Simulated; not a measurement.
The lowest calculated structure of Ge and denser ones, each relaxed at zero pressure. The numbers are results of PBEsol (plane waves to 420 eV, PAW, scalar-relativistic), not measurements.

```csv
structure,E − E(first row) (eV/atom),V (Å³/atom)
"Fd-3m, cF8, diamond type",0,22.86
"P4₃2₁2, tP12",0.11,20.37
"P6/mmm, hP1, AFLOW prototype A_hP1_191_a (A_f, as in Sn)",0.18,18.37
"R-3, hR8",0.11,20.50
"Im-3m, cI2, bcc (W type)",0.27,18.19
"I4₁/amd, tI4",0.16,18.34
"Pm-3m, cP1",0.19,18.99
```

Question: Estimate from H = E + PV, with the volumes held at these values, the pressure at which each denser structure becomes favourable. Which of these comes first?

Answer: The enthalpies cross at P = ΔE / (−ΔV); 1 eV/Å³ is 160.2 GPa.
- I4₁/amd, tI4: 0.16 / (22.86 − 18.34) × 160.2 ≈ 5.7 GPa
- P6/mmm, hP1, AFLOW prototype A_hP1_191_a (A_f, as in Sn): 0.18 / (22.86 − 18.37) × 160.2 ≈ 6.4 GPa
- P4₃2₁2, tP12: 0.11 / (22.86 − 20.37) × 160.2 ≈ 7.1 GPa
- R-3, hR8: 0.11 / (22.86 − 20.50) × 160.2 ≈ 7.5 GPa
- Pm-3m, cP1: 0.19 / (22.86 − 18.99) × 160.2 ≈ 7.9 GPa
- Im-3m, cI2, bcc (W type): 0.27 / (22.86 − 18.19) × 160.2 ≈ 9.3 GPa

The estimate cannot separate I4₁/amd, tI4 and P6/mmm, hP1, AFLOW prototype A_hP1_191_a (A_f, as in Sn) and P4₃2₁2, tP12, whose crossings lie between 5.7 and 7.1 GPa. This leaves out the compression of both phases, so the common tangent of the full E(V) curves can lie elsewhere, the more so the higher the pressure; energy differences of these cells are good to about 0.01 eV/atom.

Measured, Ge leaves this structure for the β-tin structure near 10.6 GPa (as listed in arXiv:1906.07825). The I4₁/amd, tI4 row is the β-tin structure, so the estimate of 5.7 GPa lies well below the measured pressure.

 1 generated cell of layers, chains or molecules, poorly bound without dispersion, is left out. Each run could gain symmetry but not lose that of its start, so entries can be saddle points. From databases, or of a type measured for this composition: Fd-3m, cF8, diamond type; P4₃2₁2, tP12; R-3, hR8; I4₁/amd, tI4; the others are generated cells (placed on structure types, drawn at random, substituted or restacked) that were not matched to a known phase here. Energies are at zero temperature and pressure, without zero-point motion. The runs use different k-meshes, so differences are rounded accordingly. No spin polarisation in the result. Gaps of cells over 8 atoms come from the SCF mesh and high-symmetry points alone.
